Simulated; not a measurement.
K4Br2O:
```yaml
crystal:
  lattice:
    - [-2.59013, 2.59013, 8.31555]
    - [2.59013, -2.59013, 8.31555]
    - [2.59013, 2.59013, -8.31555]
  atoms:
    - { symbol: K, position: [0.15366, 0.15366, 0.00000] }
    - { symbol: K, position: [0.84634, 0.84634, 0.00000] }
    - { symbol: K, position: [0.50000, 0.00000, 0.50000] }
    - { symbol: K, position: [0.00000, 0.50000, 0.50000] }
    - { symbol: Br, position: [0.35492, 0.35492, 0.00000] }
    - { symbol: Br, position: [0.64508, 0.64508, 0.00000] }
    - { symbol: O, position: [0.00000, 0.00000, 0.00000] }
```

Relaxed with HSE06. Special points in fractions of this cell's reciprocal vectors: Γ (0.000, 0.000, 0.000); X (0.000, 0.000, 0.500); P (0.250, 0.250, 0.250); N (0.000, 0.500, 0.000); M (0.500, 0.500, -0.500); S (0.274, 0.726, -0.274); S0 (-0.274, 0.274, 0.274); R (-0.049, 0.049, 0.500); G (0.500, 0.500, -0.049).

Task: List the band energies nearest the valence-band maximum at these points for the unnamed program at the HSE06 level (PAW).

Result: In eV from the valence-band maximum; about four levels below and three above (degenerate sets whole), none deeper than 8.9 eV; points with the same levels are listed once.

| k | below | above |
|---|---|---|
| Γ | -3.36 -0.43 0.00 0.00 | 2.20 4.41 4.41 |
| X | -3.52 -3.52 -0.91 -0.89 -0.66 | 4.72 4.91 5.01 |
| P | -3.51 -0.90 -0.90 -0.66 | 4.81 4.81 5.07 |
| N | -3.45 -0.81 -0.52 -0.11 | 4.08 4.40 5.65 |
| M | -3.41 -3.41 -0.49 -0.01 -0.01 | 2.92 3.51 4.00 |
| S | -3.44 -0.79 -0.52 -0.11 | 4.16 4.26 5.49 |
| R | -3.51 -0.89 -0.87 -0.65 | 4.74 4.80 5.06 |

Space group I4/mmm. The workflow started from a Materials Project entry (that database holds measured and hypothetical structures alike); the Crystallography Open Database files this formula in space group No. 139, but the cells were not matched. Whether it is the stable phase at ambient conditions was not checked. The HSE06 relaxation kept the symmetry of its start; whether a distortion lowers the energy is not shown. The hybrid was solved on a coarse mesh, the path and, where they were found, the r²SCAN edge points; its band edges are the extreme levels among these. Spin–orbit coupling is left out wherever it is not named.

Potentials: the later of the program's two PAW sets.
